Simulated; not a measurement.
A starting guess for MoS:

```xyz
2
Lattice="2.8775 0.0000 0.0000 0.0000 2.8775 0.0000 0.0000 0.0000 2.8775" Properties=species:S:1:pos:R:3 pbc="T T T"
Mo     0.0000     0.0000     0.0000
S      1.4388     1.4388     1.4388
```

Q: What pressure does PBE in a plane-wave PAW code find here?

A: 38.1 GPa.

Q: Cell and atoms are relaxed under the start's symmetry. What changes?

A: The volume grows by 13.8 % and the energy changes by -174 meV/atom; space group Pm-3m. Structure at the end of this first relaxation, on a coarse k-mesh:
```xyz
2
Lattice="3.0045 0.0000 0.0000 0.0000 3.0045 0.0000 0.0000 0.0000 3.0045" Properties=species:S:1:pos:R:3 pbc="T T T"
Mo     0.0000     0.0000     0.0000
S      1.5023     1.5023     1.5023
```

A made-up cell: these elements were put on the sites of a structure type; neither database checked (COD, Materials Project) lists it. Its standing as an ambient phase is unchecked. The PBE relaxation kept the symmetry of its start; whether a distortion lowers the energy is not shown. The run is not spin-polarised.

Potentials: the earlier of the program's two PAW sets.
